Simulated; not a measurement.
The relaxed structure here is a generated cell of Ta: the first start was made by placing the elements on the sites of a structure type, and the end was not matched to a known phase here, so it may be hypothetical. Known forms of Ta include space group No. 229.

One stationary structure of Ta. The numbers are results of r2SCAN (plane waves to 500 eV, PAW, scalar-relativistic), not measurements.

```
CELL_PARAMETERS angstrom
      2.86117     0.00000     0.00000
      0.00000     4.64941     0.00000
     -0.93097     0.00000     8.22433
ATOMIC_POSITIONS crystal
  Ta 0.56309 0.25000 0.75098
  Ta 0.43691 0.75000 0.24902
  Ta 0.89636 0.25000 0.08948
  Ta 0.19164 0.75000 0.57765
  Ta 0.10364 0.75000 0.91052
  Ta 0.80836 0.25000 0.42235
```

Q: Find the space group and the Wyckoff positions (tolerance 0.01 Å).

A: Space group P2₁/m (No. 11); a = 2.8612 Å, b = 4.6494 Å, c = 8.2768 Å, α = 90.00°, β = 96.46°, γ = 90.00°

```tsv
atom	site	symmetry	x	y	z
Ta	2e	m	0.4369	0.7500	0.2490
Ta	2e	m	0.8964	0.2500	0.0895
Ta	2e	m	0.8084	0.2500	0.4223
```

Q: Give the shortest distances between elements (the closest pairs, up to four, under 3.6 Å).

A: Ta–Ta 2.79 Å.

```json
{
  "volume_per_atom": "18.23 Å³",
  "band_gap": "no gap (metallic)",
  "Density of states at the Fermi level": "about 0.95 states/eV/atom (0.05 eV Fermi–Dirac broadening, 16×10×6 k-mesh)"
}
```

No spin polarisation in the result.

It was reached from a disturbed copy of a P6/mmm (No. 191) cell, against which it lies -1.48 eV/atom.
